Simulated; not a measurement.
SiRu:
```xyz
2
Lattice="2.9097 0.0000 0.0000 0.0000 2.9097 0.0000 0.0000 0.0000 2.9097" Properties=species:S:1:pos:R:3 pbc="T T T"
Si     1.4549     1.4549     1.4549
Ru     0.0000     0.0000     0.0000
```

Relaxed with PBEsol. Special points in fractions of this cell's reciprocal vectors: Γ (0.000, 0.000, 0.000); X (0.000, 0.500, 0.000); M (0.500, 0.500, 0.000); R (0.500, 0.500, 0.500).

**Question.** List the band energies nearest the Fermi level at these points for PBEsol with spin–orbit coupling (plane waves, PAW).

**Answer.** In eV from the Fermi level; about four levels below and three above (degenerate sets whole), none deeper than 8.9 eV; points with the same levels are listed once.

| k | below | above |
|---|---|---|
| Γ | -0.87 -0.87 -0.87 -0.87 -0.65 -0.65 | 2.58 2.58 2.84 2.84 2.84 2.84 |
| X | -3.21 -3.21 -0.45 -0.45 | 1.30 1.30 5.49 5.49 |
| M | -2.47 -2.47 -2.36 -2.36 | 0.79 0.79 3.50 3.50 |
| R | -7.04 -7.04 -3.06 -3.06 | 0.90 0.90 0.90 0.90 |

Space group Pm-3m (CsCl type). The workflow started from a Materials Project entry (that database holds measured and hypothetical structures alike); the Crystallography Open Database copy checked does not list it. Whether it is the stable phase at ambient conditions was not checked. The cell was relaxed with PBEsol under the symmetry of its start; its stability against distortions is not shown here. No spin polarisation was allowed.

Potentials: the earlier of the program's two PAW sets. The files were generated under PBE; for other functionals the program regenerates the frozen cores, and for LDA and PBEsol the local potential too.
